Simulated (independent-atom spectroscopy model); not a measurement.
## X-ray reflectivity of B₄C / Si

Simulated: specular X-ray reflectivity by Parratt recursion with Névot-Croce roughness and Henke factors; no beam divergence or background; θ is the grazing angle of incidence, not 2θ. Photon energy 8047.8 eV; layers from the top.

```csv
layer,density (g/cm³),thickness (nm),roughness of its top (nm)
B₄C,2.17,4.39,0.37
Si,2.33,substrate,0.83
```

| θ (°) | log₁₀ R |
| --- | --- |
| 0.1 | 0.00 |
| 0.15 | -0.01 |
| 0.2 | -0.03 |
| 0.25 | -0.88 |
| 0.3 | -1.50 |
| 0.35 | -1.93 |
| 0.4 | -2.28 |
| 0.45 | -2.57 |
| 0.5 | -2.81 |
| 0.55 | -3.01 |
| 0.6 | -3.16 |
| 0.65 | -3.29 |
| 0.7 | -3.40 |
| 0.75 | -3.50 |
| 0.8 | -3.59 |
| 0.85 | -3.68 |
| 0.9 | -3.77 |
| 0.95 | -3.86 |
| 1 | -3.96 |
| 1.05 | -4.06 |
| 1.1 | -4.16 |
| 1.15 | -4.27 |
| 1.2 | -4.37 |
| 1.25 | -4.48 |
| 1.3 | -4.58 |
| 1.35 | -4.68 |
| 1.4 | -4.77 |
| 1.45 | -4.86 |
| 1.5 | -4.94 |
| 1.55 | -5.01 |
| 1.6 | -5.08 |
| 1.65 | -5.15 |
| 1.7 | -5.21 |
| 1.75 | -5.27 |
| 1.8 | -5.34 |
| 1.85 | -5.40 |
| 1.9 | -5.47 |
| 1.95 | -5.53 |
| 2 | -5.60 |
| 2.05 | -5.67 |
| 2.1 | -5.74 |
| 2.15 | -5.81 |
| 2.2 | -5.88 |
| 2.25 | -5.94 |
| 2.3 | -6.01 |
| 2.35 | -6.08 |
| 2.4 | -6.15 |
| 2.45 | -6.21 |
| 2.5 | -6.28 |
| 2.55 | -6.34 |

The reflectivity stays below one half from 0.25° on. Away from its ends the grid shows no minima deeper than 0.02 in log₁₀ R, and log₁₀ R is -6.3 at 2.55°.
